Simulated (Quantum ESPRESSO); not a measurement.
```
MgH2
1.0
    4.47907     0.00000     0.00000
    0.00000     5.39262     0.00000
    0.00000     0.00000     4.89550
Mg H
4 8
Cartesian
  2.23954   4.48413   3.67163
  2.23954   0.90849   1.22388
  0.00000   3.60480   1.22388
  0.00000   1.78782   3.67163
  3.25937   4.80520   2.05518
  1.21970   0.58742   2.84032
  3.45923   3.28373   4.50293
  1.01984   2.10889   0.39257
  1.01984   3.28373   2.84032
  3.45923   2.10889   2.05518
  1.21970   4.80520   0.39257
  3.25937   0.58742   4.50293
```
Geometry: a computed entry of the Materials Project; it was not checked against measured cells. It is MgH2 in Pbcn; whether this form has been observed was not checked. Stability against distortions was not tested.

A lattice sum over point charges, one formal value an element (Mg +2, H -1), with no Sternheimer factor, costs far less than a self-consistent run. Taken along the main axis of each site's self-consistent tensor, it gives:

| site | V along that axis, point charges (a.u.) |
|---|---|
| Mg (atoms 1, 2, 3, 4) | -0.004 |
| H (atoms 5, 6, 7, 8, 9, 10, …) | -0.093 |

Question: How do the values of a PBE PAW density (pw.x of a modified build of Quantum ESPRESSO, JTH datasets) with the all-electron reconstruction of Petrilli and co-workers compare?

Answer: 
```tsv
site	Vzz, PAW (a.u.)	PAW over point charges
Mg	-0.038	11
H	-0.054	0.6
```
  Cores are frozen. Against all-electron runs on small test molecules, this scheme's |Vzz| missed by −3 to +1 % on H. Mg had no test against all-electron runs.
